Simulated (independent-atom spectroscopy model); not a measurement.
MnNiP: ion backscattering

Material: MnNiP, density 6.556 g/cm³ (from a DFT-relaxed cell). Simulated ion backscattering from a thin film (Rutherford cross sections with L'Ecuyer screening, mean atomic weights, no energy loss or resonances); ideal resolution, and atoms about as light as the ion give no peak.

Conditions: 2 MeV ⁴He ions, scattering angle 150°.

```tsv
energy (keV)	assignment	relative intensity	kinematic factor	cross section (b/sr)
1231	P	28.2	0.6156	0.325
1523	Mn	79.7	0.7615	0.918
1550	Ni	100.0	0.7750	1.15
```
